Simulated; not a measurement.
MoPt (rock salt), relaxed with PBE (plane waves, PAW): a = b = c = 5.244 Å, α = β = γ = 90.00°.

```
Property              Result
--------------------  ------
ΔH_f (eV/atom)          0.71
B₀ by P(V) fit (GPa)     197
```

Problem. The same phase is relaxed and computed with PBEsol in the same code. What are the cell and these values now?

Solution. a = 5.182 Å, b = 5.182 Å, c = 5.182 Å, α = 90.00°, β = 90.00°, γ = 90.00°.

- ΔH_f (eV/atom) = 0.77
- B₀ by P(V) fit (GPa) = 220

Typed or built starts, not in the databases checked: MoPt, rock salt. All cells were relaxed under the symmetry of their starts (and spin orders); stability against distortions was not tested throughout. Named crystals with no word on spin ran without spin polarisation. Spin–orbit coupling is left out wherever it is not named.

Potentials: the earlier of the program's two PAW sets. The files were generated under PBE; for other functionals the program regenerates the frozen cores, and for LDA and PBEsol the local potential too.

The program is a plane-wave DFT code.

Formation energies count from the lowest solids of the elements computed at the same level, not from gases.
